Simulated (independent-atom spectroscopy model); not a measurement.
X-ray reflectivity of La / Si

Model calculation of the specular X-ray reflectivity by Parratt recursion with Névot-Croce roughness and Henke factors; no beam divergence or background; θ is the grazing angle of incidence, not 2θ. Photon energy 17479.3 eV; layers from the top.

```
layer  density (g/cm³)  thickness (nm)  roughness of its top (nm)
   La             5.37            31.2                        0.4
   Si             2.33       substrate                       0.55
```

(θ (°), log₁₀ R): (0.060, -0.02), (0.070, -0.02), (0.080, -0.03), (0.090, -0.03), (0.100, -0.04), (0.110, -0.05), (0.120, -0.07), (0.130, -0.10), (0.140, -0.21), (0.150, -0.74), (0.160, -0.99), (0.170, -0.87), (0.180, -1.20), (0.190, -1.85), (0.200, -1.64), (0.210, -1.44), (0.220, -1.54), (0.230, -1.93), (0.240, -2.45), (0.250, -2.19), (0.260, -1.95), (0.270, -1.96), (0.280, -2.20), (0.290, -2.68), (0.300, -2.85), (0.310, -2.50), (0.320, -2.34), (0.330, -2.40), (0.340, -2.67), (0.350, -3.13), (0.360, -3.18), (0.370, -2.84), (0.380, -2.70), (0.390, -2.75), (0.400, -3.00), (0.410, -3.43), (0.420, -3.52), (0.430, -3.19), (0.440, -3.02), (0.450, -3.04), (0.460, -3.25), (0.470, -3.64), (0.480, -3.84), (0.490, -3.53), (0.500, -3.33), (0.510, -3.31), (0.520, -3.46), (0.530, -3.80), (0.540, -4.10), (0.550, -3.88), (0.560, -3.63), (0.570, -3.56), (0.580, -3.66), (0.590, -3.93), (0.600, -4.28), (0.610, -4.21), (0.620, -3.94), (0.630, -3.81), (0.640, -3.85), (0.650, -4.06)

The reflectivity stays below one half from 0.15° on. Away from its ends the grid shows 9 minima deeper than 0.02 in log₁₀ R, and log₁₀ R is -4.1 at 0.65°.
